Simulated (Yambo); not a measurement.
```
WS2
1.0
    3.15916     0.00000     0.00000
   -1.57958     2.73591     0.00000
    0.00000     0.00000    16.10000
S W
2 1
Direct
  0.33333   0.66667   0.90207
  0.33333   0.66667   0.09793
  0.66667   0.33333   0.00000
```

Response from Yambo on PBE (Quantum ESPRESSO, PseudoDojo norm-conserving, 74 Ry, scalar-relativistic) bands: 24×24×1 mesh, 38 bands, 2 Ry local-field block, 0.2 eV broadening.

Question: Give the static in-plane polarisability without and with local fields.

Answer: 
```tsv
field along	α(0), independent particles (Å)	α(0), RPA with local fields (Å)	screening length 2πα (Å)
x	6.46	6.20	38.9
```
Electronic (clamped-ion) response only. Spin-orbit coupling, left out here, changes gap and response of such heavy elements. Convergence of the RPA response with its 24×24×1 mesh was not tested.

Geometry relaxed with PBE+D3(BJ).
